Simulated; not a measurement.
Each is relaxed and computed with DFT-r²SCAN with PAW potentials. Which is the only metal?
A) MgZn2O3, P-3m1 (Mg on 1a, Zn on 2d, O on 2d, O on 1b)
B) Mg2ZnO3, P-3m1 (Mg on 2d, Zn on 1a, O on 2d, O on 1b)
C) K2PdC2, P-3m1 (K on 2d, Pd on 1a, C on 2c)
D) SrZn2Sb2, P-3m1 (Sr on 1a, Zn on 2d, Sb on 2d)

D, SrZn2Sb2, P-3m1 (Sr on 1a, Zn on 2d, Sb on 2d). SrZn2Sb2: metal at this level (really a charge-balanced Zintl phase known as a narrow-gap semiconductor, whose small gap semilocal functionals can close); Mg2ZnO3: gap 3.90 eV (indirect); MgZn2O3: gap 2.62 eV (direct); K2PdC2: gap 1.58 eV. Standing as an ambient phase not checked: SrZn2Sb2, P-3m1 (Sr on 1a, Zn on 2d, Sb on 2d); Mg2ZnO3, P-3m1 (Mg on 2d, Zn on 1a, O on 2d, O on 1b); MgZn2O3, P-3m1 (Mg on 1a, Zn on 2d, O on 2d, O on 1b); K2PdC2, P-3m1 (K on 2d, Pd on 1a, C on 2c). Perhaps ordered models of mixed-site phases: Mg2ZnO3, P-3m1 (Mg on 2d, Zn on 1a, O on 2d, O on 1b); MgZn2O3, P-3m1 (Mg on 1a, Zn on 2d, O on 2d, O on 1b). All cells were relaxed under the symmetry of their starts (and spin orders); stability against distortions was not tested throughout. Rows with no word on spin ran without spin polarisation. Spin–orbit coupling is left out wherever it is not named.

Potentials: the later of the program's two PAW sets.
